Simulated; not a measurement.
Relaxed CoPtO₂ (delafossite type, space group R-3m):

```
CELL_PARAMETERS angstrom
      1.41078     0.81451     5.93405
     -1.41078     0.81451     5.93405
      0.00000    -1.62903     5.93405
ATOMIC_POSITIONS crystal
  Pt 0.00000 0.00000 0.00000
  Co 0.50000 0.50000 0.50000
  O  0.11234 0.11234 0.11234
  O  0.88766 0.88766 0.88766
```

In each cell atom 3 (O, nearest neighbour Co at 1.895 Å; its periodic images, 2.8 Å or more away, move with it) moves by s·(0.707, 0.707, 0.000) (along Cartesian [110]), the rest being held.

Calculation: r2SCAN (plane waves to 500 eV, PAW, scalar-relativistic). k mesh 13×13×13 (Γ-centred), Fermi-Dirac smearing 0.05 eV. The energy includes the smearing's −TS. With partly filled bands, energies and forces of such displacements shift with the k mesh and the smearing. On this mesh the relaxed cell isn't quite at rest: it carries a pressure of -0.1 GPa (compression positive) at the zero of the scan. CoPtO2 is run without spin polarisation and with no Hubbard U. CoPtO2 was placed on the delafossite prototype; in this space group it isn't among the measured cells at hand, so whether it has been observed is unchecked. CoPtO2 was relaxed with its symmetry unable to fall. Spin-orbit coupling is left out, though Pt is heavy. ΔE is measured from the undisplaced structure.

Problem. Estimate the ΔE (meV/cell) for s (Å) = -0.570, -0.342, -0.228, -0.114, 0.456, 0.570.

Solution. 
```tsv
s (Å)	ΔE (meV/cell)
-0.570	3783
-0.342	1239
-0.228	522
-0.114	124
0.456	1443
0.570	2018
```

(A displaced cell: forces are minus the slopes of the energy, force constants its curvatures, and phonons follow from these.)
